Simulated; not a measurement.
**Is this Ga₄AsN₃ stable against decomposition?**

The calculation used DFT PBE, scalar-relativistic, plane waves, PAW. Settings: cutoff 420 eV, Γ-centred meshes spaced at most about 0.3 Å⁻¹, and about 0.25 Å⁻¹ or finer for metals (2π included), Gaussian smearing. No spin polarisation.

Energies over the elements count from the elements' standard structures at the same level (N₂ as a molecule), with no fitted energy shifts.

These are static total energies at zero pressure. The reference form of As is held partly by dispersion forces, which this level lacks.

The competitors are the elements and 4 reference phases of this chemical system (from databases or known types: Ga2AsN, Ga3As, GaAs, GaN), relaxed at the same level; other known phases may be missing.

The candidate was reached from: As and N ordered on rock salt sites.

```cif
data_structure
_symmetry_space_group_name_H-M 'P 1'
_symmetry_Int_Tables_number 1
_cell_length_a 4.6493
_cell_length_b 4.6493
_cell_length_c 4.6493
_cell_angle_alpha 90.000
_cell_angle_beta 90.000
_cell_angle_gamma 90.000
_cell_volume 100.50
loop_
_atom_site_label
_atom_site_type_symbol
_atom_site_fract_x
_atom_site_fract_y
_atom_site_fract_z
_atom_site_occupancy
Ga1 Ga 0.00000 0.50000 0.00000 1
Ga2 Ga 0.50000 0.50000 0.50000 1
Ga3 Ga 0.00000 0.00000 0.50000 1
Ga4 Ga 0.50000 0.00000 0.00000 1
As1 As 0.00000 0.00000 0.00000 1
N1 N 0.50000 0.00000 0.50000 1
N2 N 0.50000 0.50000 0.00000 1
N3 N 0.00000 0.50000 0.50000 1
```

The lowest competing mixture at this composition:

| phase | space group | source | share of atoms | ΔE_f (eV/atom) |
| --- | --- | --- | --- | --- |
| GaAs | F-43m (No. 216) | COD | 0.2500 | -0.352 |
| GaN | P6_3mc (No. 186) | Materials Project | 0.7500 | -0.443 |

Problem. What are the hull's energy here, the candidate's formation energy and its margin?

Solution. The hull lies at -0.420 eV/atom, the weighted sum of the last column. The candidate has 0.533 eV/atom, which is 0.95 eV/atom above it. The candidate matches no cell in the subsets of the Crystallography Open Database and the Materials Project at hand. The margin is far too high for a likely synthesis.
